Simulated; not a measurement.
A run. Input:

Input:
```yaml
crystal:
  lattice:
    - [3.3380318652, 5.8640370625, 0.0]
    - [-3.3380318652, 5.8640370625, 0.0]
    - [-2.1184152212, 0.0, 6.3367007272]
  atoms:
    - { symbol: Si, position: [0.9444793604, 0.8857398334, 0.5240315144] }
    - { symbol: Si, position: [0.1142601666, 0.0555206396, 0.0240315144] }
    - { symbol: Cu, position: [0.2571940131, 0.2332236737, 0.5025817048] }
    - { symbol: Cu, position: [0.7667763263, 0.7428059869, 0.0025817048] }
    - { symbol: Cu, position: [0.5899780233, 0.5833468942, 0.5012175618] }
    - { symbol: Cu, position: [0.4166531058, 0.4100219767, 0.0012175618] }
    - { symbol: Se, position: [0.4707459617, 0.6987807732, 0.1228436061] }
    - { symbol: Se, position: [0.3012192268, 0.5292540383, 0.6228436061] }
    - { symbol: Se, position: [0.6488980411, 0.8674406431, 0.6263754084] }
    - { symbol: Se, position: [0.1325593569, 0.3511019589, 0.1263754084] }
    - { symbol: Se, position: [0.8120743148, 0.0306378966, 0.1444402046] }
    - { symbol: Se, position: [0.9693621034, 0.1879256852, 0.6444402046] }
kpoints:
  mp_grid: { grid: [5, 5, 5] }
  band_path:
    path:
      - [[0.0, 0.0, 0.0], [0.5, 0.5, 0.0], [0.5, 0.5, 0.5], [0.0, 0.0, 0.5], [0.0, 0.0, 0.0]]  # Γ-Y-M-A-Γ
      - [[0.0, 0.5, 0.5], [0.0, 0.0, 0.0], [0.0, 0.5, 0.0]]  # L_2-Γ-V_2
      - [VBM, CBM]
    npoints: 18
hamiltonian:
  xc: r2scan
  pseudopotentials: { kind: paw }
scf:
  n_extra_bands: 24
  convergence: { dr2_threshold: 0.0000000001 }
  occupations: { method: fixed }
checkpoint: { write: static.run }
output:
  forces: true
  stress: true
  eigenvalues: true
  cutoff_correction: 700 eV
  dos:
    e_range: [-15.0, 12.0]
    de: 0.05
    nscf_kmesh: { grid: [8, 8, 7] }
    projected: { site_lists: { cell: [Cu, Se, Si] } }
```

Output (shortened):

```
Pseudopotential: Si, paw, valence charge 4
Pseudopotential: Cu, paw, valence charge 19
Pseudopotential: Se, paw, valence charge 16
Functional definition: r2SCAN
Crystal: 12 atoms, lattice volume = 248.074 Å³
Basis set: ecut = 500 eV, 6307 PW (Γ), exchange–correlation on 200×200×200 points (64 copies of the dense FFT grid, shifted against one another)
Bands: 114, of which v1, the nominal top of the filled ones, is band 90 counted from 1 (89 counted from 0)
Symmetry: 2 space group operations
Space group: Cc (ITA 9), of the structure as read, at distance tolerance 6.3e-5 Å
k-points: 39 of 125 (time reversal used)
SCF iter   1: F=—  HF=-60676.232862 eV  |F-HF|=—  |Δ(HF+E_count)|=         —  Δρ=2.55e-2  dr2=1.19e0  dr2_τ=3.35e-2  ethr=1.77e-3  ⟨swp⟩=5.0  Hψ=14171  notcnv=0  defer=856
preconditioner: auto → Resta (q_TF=auto, 2.586 Å⁻¹)
SCF iter   2: F=—  HF=-60676.252200 eV  |F-HF|=—  |Δ(HF+E_count)|=   1.93e-2  Δρ=1.81e-2  dr2=4.73e-1  dr2_τ=7.01e-3  ethr=6.64e-4  ⟨swp⟩=2.0  Hψ=8643  notcnv=0  defer=777
SCF iter   3: F=—  HF=-60676.105840 eV  |F-HF|=—  |Δ(HF+E_count)|=   1.46e-1  Δρ=6.10e-3  dr2=8.03e-2  dr2_τ=3.71e-4  ethr=2.63e-4  ⟨swp⟩=2.0  Hψ=7206  notcnv=0  defer=843
SCF iter   4: F=—  HF=-60676.092316 eV  |F-HF|=—  |Δ(HF+E_count)|=   1.35e-2  Δρ=7.85e-4  dr2=1.35e-3  dr2_τ=5.47e-5  ethr=4.46e-5  ⟨swp⟩=2.0  Hψ=5226  notcnv=0  defer=858
SCF iter   5: F=—  HF=-60676.092765 eV  |F-HF|=—  |Δ(HF+E_count)|=   4.49e-4  Δρ=6.14e-4  dr2=6.88e-4  dr2_τ=9.29e-6  ethr=7.49e-7  ⟨swp⟩=2.0  Hψ=5524  notcnv=0  defer=858
SCF iter   6: F=—  HF=-60676.093320 eV  |F-HF|=—  |Δ(HF+E_count)|=   5.54e-4  Δρ=1.01e-3  dr2=1.66e-3  dr2_τ=8.80e-6  ethr=3.82e-7  ⟨swp⟩=2.0  Hψ=7347  notcnv=0  defer=858  recentre
SCF iter   7: F=—  HF=-60676.092968 eV  |F-HF|=—  |Δ(HF+E_count)|=   3.51e-4  Δρ=1.75e-4  dr2=6.39e-5  dr2_τ=2.80e-7  ethr=3.82e-7  ⟨swp⟩=2.0  Hψ=7347  notcnv=0  defer=856
SCF iter   8: F=—  HF=-60676.092971 eV  |F-HF|=—  |Δ(HF+E_count)|=   2.61e-6  Δρ=3.51e-5  dr2=3.54e-6  dr2_τ=4.77e-8  ethr=3.55e-8  ⟨swp⟩=2.0  Hψ=5241  notcnv=0  defer=691
SCF iter  15: F=-60676.092992 eV  HF=-60676.092992 eV  |F-HF|=2.18e-11  |Δ(HF+E_count)|=  2.18e-11  Δρ=1.21e-7  dr2=3.26e-11  dr2_τ=3.56e-13  ethr=1.00e-12  ⟨swp⟩=12.1  Hψ=25092  notcnv=0
SCF 1 converged in 15 iterations: F = -60676.092992 eV  dr2 = 3.26e-11
NSCF: frozen V_eff on 68 k-points
NSCF: frozen V_eff on 68 k-points
NSCF: frozen V_eff on 68 k-points
NSCF: frozen V_eff on 51 k-points
NSCF: frozen V_eff on 12 k-points
NSCF: frozen V_eff on 21 k-points
NSCF: frozen V_eff on 13 k-points
NSCF: frozen V_eff on 13 k-points
NSCF: frozen V_eff on 13 k-points
NSCF: frozen V_eff on 8 k-points
NSCF: frozen V_eff on 1 k-points
NSCF: frozen V_eff on 129 k-points
NSCF: frozen V_eff on 129 k-points
SCF converged after 15 iterations
Free energy (F): -60676.092992 eV
Harris-Foulkes:  -60676.092992 eV  (|F-HF|=2.18e-11)
Internal energy: -60676.092992 eV  (E = F + TS)
E sigma→0 (E₀):  -60676.092992 eV
Estimated correction to a cutoff of 700 eV: -0.007883 eV
Fermi energy:    9.050233 eV
--- Per-component energies (eV) ---
  E_band       = -4383.878990
  E_kinetic    = 1996.345554
  E_local      = -37911.995617  (includes V_loc(G=0)·N_el)
  E_nonlocal   = -1897.918856
  E_hartree    = 17691.847937
  E_xc         = -1023.320754
  E_vxc        = -1225.760730  (∫ρ·V_xc dr)
  E_paw        = -19339.509445  (= ΣΔE_a)
  E_vpaw       = -798.310613  (= ΣTr[D̂ρ^β])
  E_aug_tail   = -0.000659  (compensation charges beyond the density's cutoff)
  E_vtau       = 70.066098  (kinetic-family band-sum trace: ∫τ·v_τ [+ j·A + Jᵃ·Aᵃ] dr)
  E_ewald      = -20179.595231
  E_core_change = -11.945919  (= ΣΔE_core)
  E_smearing   =  0.000000  (= −TS)
  E_closure    =  0.000000  (closes the sum)
  Σ components = -60676.092992   (vs F -60676.092992, Δ=0.00e0)
  [band-id]    e_kinetic+e_local+e_nonlocal+2·e_hartree+e_vxc+e_vpaw+e_augmentation_tail+e_vtau = -4383.878951   (vs E_band -4383.878990, Δ=3.91e-5)
--- Forces (eV/Å), atoms counted from 1 ---
  atom   1  Si     0.00009020     0.00005258     0.00078072
  atom   2  Si     0.00009020    -0.00005258     0.00078072
  atom   3  Cu    -0.00012301     0.00007563    -0.00026728
  atom   4  Cu    -0.00012301    -0.00007563    -0.00026728
  atom   5  Cu     0.00023435     0.00018435    -0.00013280
  atom   6  Cu     0.00023435    -0.00018435    -0.00013280
  atom   7  Se     0.00038232     0.00015447     0.00043047
  atom   8  Se     0.00038232    -0.00015447     0.00043047
  atom   9  Se     0.00051076    -0.00016727    -0.00047261
  atom  10  Se     0.00051076     0.00016727    -0.00047261
  atom  11  Se    -0.00109364    -0.00050108    -0.00033813
  atom  12  Se    -0.00109364     0.00050108    -0.00033813
  max |Σ_I F_I| component: 1.96e-6 eV/Å
--- Stress (GPa, compression-positive) ---
       -0.001105       0.000000       0.001995
        0.000000      -0.004695       0.000000
        0.001995       0.000000      -0.001296
  P = ⅓ Tr σ = -0.0024 GPa (-0.024 kbar)
--- Band table (eV; the first three rows and the last of 39) ---
  k-point 0: bands = ["-106.5849", "-106.5849", "-106.5431", "-106.5431", "-62.4683", "-62.4683", "-62.4395", "-62.4395", "-62.4373", "-62.4371", "-62.4165", "-62.4164", "-62.3899", "-62.3898", "-62.3686", "-62.3686", "-40.6499", "-40.6497", "-40.6491", …
  k-point 1: bands = ["-106.5849", "-106.5849", "-106.5431", "-106.5431", "-62.4683", "-62.4683", "-62.4395", "-62.4395", "-62.4372", "-62.4371", "-62.4165", "-62.4164", "-62.3899", "-62.3898", "-62.3686", "-62.3686", "-40.6499", "-40.6497", "-40.6491", …
  k-point 2: bands = ["-106.5849", "-106.5849", "-106.5431", "-106.5431", "-62.4683", "-62.4683", "-62.4395", "-62.4395", "-62.4372", "-62.4372", "-62.4165", "-62.4164", "-62.3899", "-62.3899", "-62.3686", "-62.3686", "-40.6498", "-40.6498", "-40.6491", …
  k-point 38: bands = ["-106.5849", "-106.5849", "-106.5431", "-106.5431", "-62.4683", "-62.4683", "-62.4395", "-62.4395", "-62.4372", "-62.4372", "-62.4165", "-62.4164", "-62.3899", "-62.3898", "-62.3686", "-62.3686", "-40.6499", "-40.6497", "-40.6491", …
```

Cost: around 50 core-minutes (rough) on shared cores.

The first step of the workflow began from a Materials Project structure, measured or hypothetical; the Crystallography Open Database copy checked does not list it. With Si and Cu taken as one species the cell has the higher symmetry F-43m, so it may be an ordered model of a mixed-site phase. Whether it is the stable phase at ambient conditions was not checked. The cell was relaxed with r²SCAN under the symmetry of its start; its stability against distortions is not shown here. No spin polarisation was allowed. Spin–orbit coupling is left out wherever it is not named.

Potentials: the later of the program's two PAW sets.

The program is a plane-wave DFT code.
